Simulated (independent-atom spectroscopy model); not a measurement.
# Photoelectron survey of DyH₃C₃O₆

Material: DyH₃C₃O₆, density 4.017 g/cm³ (from a cell in the Crystallography Open Database). Simulated without chemical shifts from Dirac-Slater cross sections, dipole angular factors and TPP-2M paths; analyser transmission is flat. The TPP-2M gap parameter is set to 0, which shortens the paths if the solid is an insulator. Listed are full shells bound by more than 14 eV, with kinetic energy above 150 eV and area above 1 % of the strongest (a doublet is listed only if both partners pass the cuts on binding and kinetic energy, and then whole if its stronger partner passes 1 %); Auger lines and the 2s levels of N, O and F are left out, and shallow levels are bands in real solids.

Conditions: photon energy 1486.7 eV, 90° between source and analyser.

| binding energy (eV) | assignment | relative intensity |
| --- | --- | --- |
| 18.0 | C 2s | 1.1 |
| 26.3 | Dy 5p | 6.2 |
| 49.9 | Dy 5s | 2.2 |
| 153.6 | Dy 4d | 74.7 |
| 284.2 | C 1s | 20.3 |
| 293.2 | Dy 4p3/2 | 26.4 |
| 333.5 | Dy 4p1/2 | 11.8 |
| 414.2 | Dy 4s | 10.0 |
| 532.0 | O 1s | 100.0 |
| 1292.0 | Dy 3d5/2 | 79.4 |
| 1333.0 | Dy 3d3/2 | 48.3 |

Question: How do the shares of the listed intensity compare with the atomic fractions?

Answer: Dy: 68.1 % of the intensity, 7.7 % of the atoms; O: 26.3 % of the intensity, 46.2 % of the atoms; C: 5.6 % of the intensity, 23.1 % of the atoms. Subshell cross sections and mean free paths differ from peak to peak. No peak is listed for H (not excited, outside the range or under the cut).
